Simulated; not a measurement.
Formation energy of PaSb (zincblende structure)

The computed numbers are results of PBEsol, scalar-relativistic (collinear spin) in a plane-wave PAW code at 420 eV, 8×8×8 k-mesh, Gaussian smearing of 0.05 eV; PAW files: the program's generated set soft_2.

This is a trial structure: such lanthanide and actinide compounds mostly take the rock-salt structure.

It takes space group F-43m (No. 216, cubic). Conventional cell: a = 6.905 Å, b = 6.905 Å, c = 6.905 Å, α = 90.00°, β = 90.00°, γ = 90.00°. Pa (site symmetry -43m) has 4 Sb at 2.99 Å as nearest neighbours. Sb (site symmetry -43m) is surrounded by 4 Pa at 2.99 Å. (Shells end 15 % past the nearest neighbour.)

The elements were computed in their standard states with the same datasets, cutoff and functional (metals past bismuth relaxed, though not below 94.5 % of their measured volumes, the rest of the way estimated from pressure and bulk modulus). The compound's run is ferromagnetic, with site spin moments Pa 1.33 μB. Absolute energies hang on the potentials; compare differences alone.

Energy of the relaxed cell (2 atoms, smearing extrapolated to zero): -19873.486 eV. Elements, in eV/atom: Pa -13466.883, Sb -6408.086.

What is the formation energy?

[-19873.486 − (1 × -13466.883 + 1 × -6408.086)] / 2 = 0.74 eV/atom, or 72 kJ per mole of atoms.

The value is for 0 K, without zero-point energy. A positive value means that this structure is unstable even against the elements at this level.

Scalar-relativistic only: spin–orbit splittings of the heavy atoms' levels are missing. The run wasn't fully tested for a lower electronic state. Site moments are of spin, integrated over atomic spheres. Only parallel moments were tried, so the real magnetic order may be another.

Run times: 5 of the runs behind this (inputs of 2 atoms) took 5.6 to 12 s of wall time each (median 6 s), on 4 threads (processor not recorded). The program was a development build.
